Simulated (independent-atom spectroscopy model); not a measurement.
Line intensities are computed for a thin foil, without absorption or detector efficiency. Only a fixed set of main lines is modelled (Kα, Kβ; from Sc Lℓ, Lη, Lα, Lβ1-4,6,15, Lγ1-3; from Gd Mα and Mβ, which are rough), and Siegbahn partners within 80 eV are merged at their weighted mean. Lines under 0.5 % are left out. Conditions: 300 keV beam, spectrum up to 20 keV.

Question: Every element of the compound shows at least one peak. Which elements are present, and in what ratio?

```
energy (keV)  relative intensity
       0.615                 7.4
       0.628                 2.0
       0.705                69.9
       0.718                20.0
       0.792                 4.0
       1.487                77.1
       1.554                 1.0
       6.400               100.0
       7.058                13.4
```

In this model the signal per atom, relative to the largest, is 1.00 for the peak at 6.400, 0.771 for the peak at 1.487.

Answer: AlFe. Assignments: 0.615 Fe Lℓ, 0.628 Fe Lη, 0.705 Fe Lα1,2, 0.718 Fe Lβ1, 0.792 Fe Lβ3,4, 1.487 Al Kα1,2, 1.554 Al Kβ1,3, 6.400 Fe Kα1,2, 7.058 Fe Kβ1,3. Intensity over signal per atom gives Fe 100.0/1.00 ≈ 100, Al 77.1/0.771 ≈ 100, in the ratio 1 : 1.
